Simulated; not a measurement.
## From formation energies to a reaction energy: Ti2H

The calculation used an electronic-structure code, DFT PBE, scalar-relativistic, plane waves, PAW. All cells share a 420 eV cutoff and Γ-centred k meshes spaced at most about 0.3 Å⁻¹ (about 0.25 or finer for metals, 2π included). No spin polarisation.

Formation energies are uncorrected and refer to the elements' standard structures at the same level (H₂ as a molecule).

These are static total energies at zero pressure. With hydrogen, zero-point motion can shift formation energies by some tens of meV/atom.

A trial structure of Ti2H (reached from: random cell; relaxed: space group P4mm (No. 99), a = 2.780 Å, c = 4.704 Å) has a formation energy of -0.186 eV/atom. At its composition the lowest mixture among the elements and 7 reference phases computed alike (others may be missing) consists of these:

```tsv
phase	source	ΔE_f (eV/atom)
Ti (solid)	element	-0.005
TiH2 (I4/mmm)	Materials Project	-0.494
```

The lowest database cell of Ti (-0.005) lies slightly below the reference, hence the non-zero entry.

**Question.** Write the balanced decomposition and find its energy per atom, per formula unit and per mole of formula units.

**Answer.** Balancing Ti and H gives 2 Ti2H → 3 Ti + TiH2. The left side holds 6 atoms, and the products take 3/6 (Ti) and 3/6 (TiH2) of them. The mixture therefore lies at 3/6 × (-0.005) + 3/6 × (-0.494) = -0.250 eV/atom. The reaction energy is -0.250 − (-0.186) = -0.064 eV/atom. Times 3 atoms that is -0.192 eV per Ti2H, and times 96.485 it is -19 kJ per mole of Ti2H. Decomposition is downhill, so the trial structure is unstable against this mixture.
